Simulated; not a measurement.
A generated cell, not matched to a known phase here, of TaSe$_{2}$: P4₂/mnm (No. 136), tP6, rutile type; a = 6.2957 Å, b = 6.2957 Å, c = 3.4233 Å, α = 90.00°, β = 90.00°, γ = 90.00°; Ta 2a (0.000, 0.000, 0.000); Se 4g (0.208, 0.208, 0.500). Computed with PBEsol (plane waves to 420 eV, PAW, scalar-relativistic). Element references, the lowest calculated here: Se (P3₁21), Ta (Im-3m).

Problem. What formation energy of this P4₂/mnm form of TaSe2 from the elements does PBEsol give?

Solution. -0.60 eV/atom.

Problem. How does this cell stand against the other phases calculated?

Solution. It lies 0.02 eV/atom above their hull: TaSe2 → 0.67 TaSe3 + 0.33 Ta (TaSe3 P2₁/m, Ta Im-3m) releases that much. That is only a lower bound, and no sign that the rutile form is nearly stable: the known layered forms of TaSe2 (one has space group No. 164) are missing from this hull, and they are the ones that form in practice.

This is the hull of the energies calculated here, no anion corrections; phases that were not calculated are missing from it. Values are rounded to 0.01 eV/atom. Not shown to be the ambient phase of their composition (a lower form may be missing, and a cell relaxed within its start's symmetry can be a saddle point): TaSe2 (P4₂/mnm). Spin-orbit coupling is missing from these energies, which matters for elements this heavy. The compounds carry no spin polarisation.
